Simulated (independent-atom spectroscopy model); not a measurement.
X-ray reflectivity of In₂O₃ / Al₂O₃

Model calculation of the specular X-ray reflectivity by Parratt recursion with Névot-Croce roughness and Henke factors; no beam divergence or background; θ is the grazing angle of incidence, not 2θ. Photon energy 6930.3 eV; layers from the top.

```
layer  density (g/cm³)  thickness (nm)  roughness of its top (nm)
In₂O₃             6.54            4.72                       0.76
Al₂O₃             3.95       substrate                       0.54
```

(θ (°), log₁₀ R): (0.100, -0.02), (0.150, -0.04), (0.200, -0.05), (0.250, -0.07), (0.300, -0.11), (0.350, -0.46), (0.400, -0.78), (0.450, -0.99), (0.500, -1.17), (0.550, -1.35), (0.600, -1.52), (0.650, -1.69), (0.700, -1.86), (0.750, -2.04), (0.800, -2.23), (0.850, -2.43), (0.900, -2.64), (0.950, -2.87), (1.000, -3.11), (1.050, -3.37), (1.100, -3.64), (1.150, -3.89), (1.200, -4.06), (1.250, -4.11), (1.300, -4.10), (1.350, -4.07), (1.400, -4.04), (1.450, -4.04), (1.500, -4.06), (1.550, -4.09), (1.600, -4.15), (1.650, -4.23), (1.700, -4.32), (1.750, -4.43), (1.800, -4.56), (1.850, -4.71), (1.900, -4.88), (1.950, -5.08), (2.000, -5.31), (2.050, -5.58)

The reflectivity stays below one half from 0.35° on. Away from its ends the grid shows 1 minimum deeper than 0.02 in log₁₀ R, and log₁₀ R is -5.6 at 2.05°.
